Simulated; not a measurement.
Input:

NbC:
```
CELL_PARAMETERS angstrom
      0.00000     2.24084     2.24084
      2.24084     0.00000     2.24084
      2.24084     2.24084     0.00000
ATOMIC_POSITIONS crystal
  Nb 0.00000 0.00000 0.00000
  C  0.50000 0.50000 0.50000
```

This is the r²SCAN-relaxed structure.

Q: All from DFT-r²SCAN with PAW potentials, unless another level is named. Give the electronic character.

A: metallic (no gap).

Q: Next, the formation energy from the elements (no fitted shifts)?

A: -637 meV/atom.

Q: Predict the density of states at the Fermi level.

A: 0.35 states/eV per atom (mean over ±0.08 eV).

Q: Predict the gap with spin–orbit coupling.

A: none (metallic).

Space group Fm-3m (rock salt). The cell was relaxed with r²SCAN under the symmetry of its start; of distortions, only those at the zone centre were tested. No spin polarisation was allowed. The references are the lowest solids computed at this level, not always the standard phases. Scalar-relativistic: spin–orbit coupling is off unless named, which matters more the heavier the elements.

Potentials: the later of the program's two PAW sets.
